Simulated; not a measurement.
Unnamed-code input:

Unnamed-code input:
```yaml
crystal:
  lattice:
    - [0.0, 2.0340907794, 2.0340907794]
    - [2.0340907794, 0.0, 2.0340907794]
    - [2.0340907794, 2.0340907794, 0.0]
  atoms:
    - { symbol: Li, position: [0.0, 0.0, 0.0] }
    - { symbol: F, position: [0.5, 0.5, 0.5] }
kpoints:
  mp_grid: { grid: [12, 12, 12] }
basis: { xc_grid: 2 }
hamiltonian:
  xc: pbe
  pseudopotentials: { kind: paw }
scf:
  occupations: { method: gaussian, width: 0.01 }
relax:
  f_tol: 0.01
  max_steps: 60
  cell: { stress_tol: 0.03 }
output: { eigenvalues: true }
```

Output (shortened):

```
Relaxation: its limit of steps is 60 (relax.max_steps)
Pseudopotentials: kind: paw
Pseudopotential: Li, paw, valence charge 3
Pseudopotential: F, paw, valence charge 7
Functional definition: PBE
Crystal: 2 atoms, lattice volume = 16.832 Å³
Basis set: ecut = 420 eV, 331 PW (Γ), exchange–correlation on 40×40×40 points (8 copies of the dense FFT grid, shifted against one another)
Bands: 9, of which v1, the nominal top of the filled ones, is band 5 counted from 1 (4 counted from 0)
Symmetry: 48 space group operations
Space group: Fm-3m (ITA 225), of the structure as read, at distance tolerance 2.6e-5 Å
k-points: 72 of 1728
Initial wavefunctions: pseudopotential atomic-orbital guess
Eigensolver: davidson
Functional: x = pbe(κ = 0.804, μ = 0.2195149727645171), c = pbe(β = 0.06672455060314922)
SCF iter   1: F=—  HF=-1016.170772 eV  |F-HF|=—  |Δ(HF+E_count)|=         —  Δρ=8.19e-4  dr2=5.60e-5  ethr=1.77e-3  ⟨swp⟩=5.8  Hψ=4089  notcnv=0
all-band conjugate gradients solve this SCF's bands
preconditioner: auto → none
SCF iter   2: F=—  HF=-1016.170763 eV  |F-HF|=—  |Δ(HF+E_count)|=   9.51e-6  Δρ=1.14e-3  dr2=1.32e-4  ethr=5.60e-7  ⟨swp⟩=2.0  Hψ=1751  notcnv=0
SCF iter   3: F=—  HF=-1016.170742 eV  |F-HF|=—  |Δ(HF+E_count)|=   2.11e-5  Δρ=5.00e-4  dr2=2.52e-5  ethr=5.60e-7  ⟨swp⟩=2.4  Hψ=903  notcnv=0
SCF iter   4: F=—  HF=-1016.170760 eV  |F-HF|=—  |Δ(HF+E_count)|=   1.84e-5  Δρ=2.38e-4  dr2=6.02e-6  ethr=2.52e-7  ⟨swp⟩=2.0  Hψ=1193  notcnv=0
SCF iter   5: F=—  HF=-1016.170759 eV  |F-HF|=—  |Δ(HF+E_count)|=   8.13e-7  Δρ=1.30e-4  dr2=1.90e-6  ethr=6.02e-8  ⟨swp⟩=1.0  Hψ=648  notcnv=0
SCF iter   6: F=—  HF=-1016.170759 eV  |F-HF|=—  |Δ(HF+E_count)|=   4.31e-7  Δρ=5.63e-5  dr2=3.65e-7  ethr=1.90e-8  ⟨swp⟩=1.3  Hψ=710  notcnv=0
SCF iter   7: F=-1016.170759 eV  HF=-1016.170759 eV  |F-HF|=1.64e-8  |Δ(HF+E_count)|=   1.04e-7  Δρ=1.28e-5  dr2=1.92e-8  ethr=1.00e-9  ⟨swp⟩=2.1  Hψ=2178  notcnv=0
SCF 1 converged in 7 iterations: F = -1016.170759 eV  dr2 = 1.92e-8
relax step   1: F+E_penalty+E_count = -1016.17075867 eV  Δ(F+E_penalty+E_count) = +0.000e0 eV  max|allowed force component| = 0.0 eV/Å  Δτ_max = 0.0000 Å  P = -0.010 GPa  Ω = 16.832 Å³  (7 SCF iters, dr2 threshold 1.00e-7 eV, accepted)
Crystal: 2 atoms, lattice volume = 16.832 Å³
Initial density: handed on by an earlier stage of this run
Initial wavefunctions: pseudopotential atomic-orbital guess (no wavefunctions were taken with the density)
iter 1 solved again at ethr=8.74e-7 eV; its pass at ethr=3.10e-3 eV (dr2=8.74e-5 eV) is discarded
SCF iter   1: F=—  HF=-1016.170684 eV  |F-HF|=—  |Δ(HF+E_count)|=         —  Δρ=4.89e-6  dr2=1.05e-9  ethr=8.74e-7  ⟨swp⟩=2.2  Hψ=5591  notcnv=0
preconditioner: auto → none
SCF iter   2: F=—  HF=-1016.170759 eV  |F-HF|=—  |Δ(HF+E_count)|=   7.45e-5  Δρ=1.26e-5  dr2=1.83e-8  ethr=1.05e-11  ⟨swp⟩=3.2  Hψ=1362  notcnv=0
SCF iter   3: F=—  HF=-1016.170759 eV  |F-HF|=—  |Δ(HF+E_count)|=   4.48e-9  Δρ=4.55e-6  dr2=2.75e-9  ethr=1.05e-11  ⟨swp⟩=2.0  Hψ=936  notcnv=0
SCF iter   4: F=—  HF=-1016.170759 eV  |F-HF|=—  |Δ(HF+E_count)|=  4.62e-11  Δρ=3.01e-6  dr2=1.07e-9  ethr=1.05e-11  ⟨swp⟩=1.5  Hψ=732  notcnv=0
SCF iter   5: F=—  HF=-1016.170759 eV  |F-HF|=—  |Δ(HF+E_count)|=  2.96e-11  Δρ=9.24e-7  dr2=9.16e-11  ethr=1.05e-11  ⟨swp⟩=2.0  Hψ=893  notcnv=0
SCF iter   6: F=—  HF=-1016.170759 eV  |F-HF|=—  |Δ(HF+E_count)|=  4.77e-12  Δρ=3.16e-7  dr2=1.08e-11  ethr=1.00e-12  ⟨swp⟩=2.0  Hψ=846  notcnv=0
SCF iter   7: F=-1016.170759 eV  HF=-1016.170759 eV  |F-HF|=4.55e-13  |Δ(HF+E_count)|=  2.27e-13  Δρ=7.45e-8  dr2=5.96e-13  ethr=1.00e-12  ⟨swp⟩=4.0  Hψ=1951  notcnv=0
SCF 2 converged in 7 iterations: F = -1016.170759 eV  dr2 = 5.96e-13
relax step   2: F+E_penalty+E_count = -1016.17075868 eV  Δ(F+E_penalty+E_count) = -1.054e-8 eV  max|allowed force component| = 0.0 eV/Å  Δτ_max = 0.0000 Å  P = -0.008 GPa  Ω = 16.832 Å³  stress off target by 8.40e-3 GPa  SCF on the basis re-selected at this cell (its energy is not comparable with the rows above)  (7 SCF iters)
basis re-selected at this cell: Δ(F+E_penalty+E_count) = -1.054e-8 eV, ΔP = +0.001 GPa vs the last step
the relaxation is at rest under the 48 symmetry operations that the run kept from its start: a minimum is not shown …
SCF converged after 7 iterations
Free energy (F): -1016.170759 eV
Harris-Foulkes:  -1016.170759 eV  (|F-HF|=4.55e-13)
Internal energy: -1016.170759 eV  (E = F + TS)
E sigma→0 (E₀):  -1016.170759 eV
Fermi energy:    5.177108 eV
--- Per-component energies (eV) ---
  E_band       = -119.817596
  E_kinetic    = 230.227843
  E_local      = -649.519345  (includes V_loc(G=0)·N_el)
  E_nonlocal   = 40.319937
  E_hartree    = 227.913785
  E_xc         = -91.735906
  E_vxc        = -117.662626  (∫ρ·V_xc dr)
  E_paw        = -221.752413  (= ΣΔE_a)
  E_vpaw       = -79.013194  (= ΣTr[D̂ρ^β])
  E_aug_tail   = 0.002239  (compensation charges beyond the density's cutoff)
  E_ewald      = -551.626899
  E_smearing   =  0.000000  (= −TS)
  E_closure    = 0.000000  (closes the sum)
  Σ components = -1016.170759   (vs F -1016.170759, Δ=0.00e0)
  [band-id]    e_kinetic+e_local+e_nonlocal+2·e_hartree+e_vxc+e_vpaw+e_augmentation_tail = -119.817577   (vs E_band -119.817596, Δ=1.99e-5)
--- Forces (eV/Å), atoms counted from 1 ---
  atom   1  Li     0.00000000     0.00000000     0.00000000
  atom   2  F      0.00000000     0.00000000     0.00000000
  max |Σ_I F_I| component: 0.0 eV/Å
--- Stress (GPa, compression-positive) ---
       -0.008404       0.000000       0.000000
        0.000000      -0.008404       0.000000
        0.000000       0.000000      -0.008404
  P = ⅓ Tr σ = -0.0084 GPa (-0.084 kbar)
  The stress holds the Pulay correction. Without it, at fixed plane waves, as pw.x and ABINIT print it: P = -0.6732 GPa
  The stress includes an estimate of the error left by incomplete SCF convergence (largest component -0.0001 GPa).
--- Band table (eV; the first three rows and the last of 72) ---
  k-point 0: bands = ["-40.1968", "-19.1254", "0.7625", "0.7625", "0.7625", "9.5916", "24.3260", "24.3260", "24.3260"]
  k-point 1: bands = ["-40.1934", "-19.0997", "0.5652", "0.7472", "0.7472", "9.8000", "22.2431", "23.3850", "23.3850"]
  k-point 2: bands = ["-40.1841", "-19.0282", "0.0629", "0.7061", "0.7061", "10.3132", "20.0504", "22.1620", "22.1620"]
  k-point 71: bands = ["-40.1314", "-18.4963", "-1.2184", "-1.2184", "-0.0035", "15.5909", "15.5909", "17.9263", "19.6263"]
  band table: 9 of 9 bands, residual norms ≤ 1.0e-3 eV
--- Relaxed structure (1 steps of the walk, 1 accepted, 1 SCFs on fresh bases) ---
  F+E_penalty+E_count = -1016.17075868 eV   max|allowed force component| = 0.0 eV/Å   (the final SCF, on the basis selected at the relaxed cell)
to start a new deck from the relaxed geometry:
  cell:  # Å, volume = 16.8322 Å³
    - [0.0, 2.0340907794, 2.0340907794]
    - [2.0340907794, 0.0, 2.0340907794]
    - [2.0340907794, 2.0340907794, 0.0]
  atoms:
    - { symbol: Li, position: [0.0, 0.0, 0.0] }
    - { symbol: F, position: [0.5, 0.5, 0.5] }
```

Cost: roughly 2.8 core-seconds on shared cores.

The cell was relaxed with PBE under the symmetry of its start.

Potentials: the later of the program's two PAW sets.

The unnamed code is a plane-wave DFT program.
